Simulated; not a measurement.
GeS2:
```yaml
crystal:
  lattice:
    - [1.70221, 0.98277, 6.03805]
    - [-1.70221, 0.98277, 6.03805]
    - [0.00000, -1.96555, 6.03805]
  atoms:
    - { symbol: Ge, position: [0.00002, 0.00002, 0.00002] }
    - { symbol: S, position: [0.75115, 0.75115, 0.75115] }
    - { symbol: S, position: [0.58213, 0.58213, 0.58213] }
```

Relaxed with PBE. Special points in fractions of this cell's reciprocal vectors: Γ (0.000, 0.000, 0.000); T (0.500, 0.500, 0.500); H2 (0.816, 0.184, 0.500); H0 (0.500, -0.184, 0.184); L (0.500, 0.000, 0.000); S0 (0.342, -0.342, 0.000); S2 (0.658, 0.000, 0.342); F (0.500, 0.000, 0.500).

Problem. List the band energies nearest the Fermi level at these points for plane-wave PAW PBE.

Solution. In eV from the Fermi level; about four levels below and three above (degenerate sets whole), none deeper than 8.9 eV; points with the same levels are listed once.

| k | below | above |
|---|---|---|
| Γ | -1.05 -1.05 -0.94 -0.05 -0.05 | 0.38 4.21 4.21 |
| T | -6.39 -3.00 -1.14 -1.14 | 0.10 0.10 1.43 |
| H2 | -4.52 -3.83 -2.85 -0.63 | 0.86 2.59 6.03 |
| L | -4.41 -2.74 -1.09 -0.95 | 0.17 2.29 4.36 |
| S0 | -4.55 -3.81 -2.92 -0.58 | 0.85 2.66 5.90 |
| F | -4.10 -2.88 -1.21 -0.78 | 0.25 2.66 4.12 |

Space group R3m. A made-up cell: these elements were put on the sites of a structure type; neither database checked (COD, Materials Project) lists it. COD files the formula under space group No. 14, 43, 82, 122, 217, so this cell is another polymorph or a model. Whether it is the stable phase at ambient conditions was not checked. The PBE relaxation kept the symmetry of its start; its stability against distortions is not shown here. A crystal of weakly bound layers computed without a dispersion correction: the cell and the soft elastic constants depend strongly on that. Spin–orbit coupling is left out wherever it is not named.

Potentials: the later of the program's two PAW sets.
